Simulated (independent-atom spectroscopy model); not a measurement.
Sr₂ScSbO₆: X-ray fluorescence

Material: Sr₂ScSbO₆, density 5.39 g/cm³ (from a DFT-relaxed cell). Simulated primary fluorescence of a thick homogeneous sample (Sherman equation, xraylib cascade cross sections); no secondary enhancement or detector response. Only a fixed set of main lines is modelled (Kα, Kβ; from Sc Lℓ, Lη, Lα, Lβ1-4,6,15, Lγ1-3; from Gd Mα and Mβ, which are rough), and Siegbahn partners within 80 eV are merged at their weighted mean. Lines under 1 keV or 0.3 % are left out.

Conditions: 59.54 keV photons, incidence 45°, take-off 45° from the surface.

```tsv
energy (keV)	assignment	relative intensity	depth (μm)
3.604	Sb Lα1,2	0.36	2.4
14.142	Sr Kα1,2	49.3	39
15.832	Sr Kβ1,3	10.2	51
16.085	Sr Kβ2	1.4	53
26.111	Sb Kα2	52.5	66
26.359	Sb Kα1	100.0	68
29.710	Sb Kβ1,3	36.8	88
30.393	Sb Kβ2	7.5	92
```

The depth is the 1/e sampling depth of each line in this geometry.

Question: How do the shares of the listed intensity compare with the atomic fractions?

Answer: Sb: 76.4 % of the intensity, 10.0 % of the atoms; Sr: 23.6 % of the intensity, 20.0 % of the atoms. Excitation, fluorescence yield and absorption in the matrix differ from line to line. No peak is listed for Sc, O (not excited, outside the range or under the cut).
